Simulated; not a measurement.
AuI:
```
CELL_PARAMETERS angstrom
      4.31259     0.00000     0.00000
      0.00000     4.31259     0.00000
      0.00000     0.00000    14.12477
ATOMIC_POSITIONS crystal
  Au 0.75000 0.25000 0.75000
  Au 0.25000 0.25000 0.25000
  Au 0.25000 0.75000 0.75000
  Au 0.75000 0.75000 0.25000
  I  0.00000 0.50000 0.59867
  I  0.00000 0.50000 0.09867
  I  0.50000 0.00000 0.40133
  I  0.50000 0.00000 0.90133
```

Relaxed with r²SCAN+D4. Special points in fractions of this cell's reciprocal vectors: Γ (0.000, 0.000, 0.000); X (0.000, 0.500, 0.000); M (0.500, 0.500, 0.000); Z (0.000, 0.000, 0.500); R (0.000, 0.500, 0.500); A (0.500, 0.500, 0.500).

List the band energies nearest the valence-band maximum at these points for plane-wave PAW r²SCAN+D4 with spin–orbit coupling.

In eV from the valence-band maximum; about four levels below and three above (degenerate sets whole), none deeper than 8.9 eV; points with the same levels are listed once.

```
k                    below                above
-  -----------------------  -------------------
Γ    -0.23 -0.23 0.00 0.00  1.97 1.97 2.40 2.40
X  -1.14 -1.14 -1.14 -1.14  1.60 1.60 1.60 1.60
M  -0.39 -0.39 -0.39 -0.39  1.74 1.74 1.74 1.74
Z  -0.14 -0.14 -0.14 -0.14  2.28 2.28 2.28 2.28
R  -1.18 -1.18 -1.18 -1.18  2.12 2.12 2.12 2.12
A  -0.38 -0.38 -0.38 -0.38  1.97 1.97 1.97 1.97
```

Space group P4_2/ncm. The first step of the workflow began from a Materials Project structure, measured or hypothetical; the Crystallography Open Database files this formula in space group No. 138, but the cells were not matched. Whether it is the stable phase at ambient conditions was not checked. The cell was relaxed with r²SCAN+D4 under the symmetry of its start; its stability against distortions is not shown here.

Potentials: the later of the program's two PAW sets.
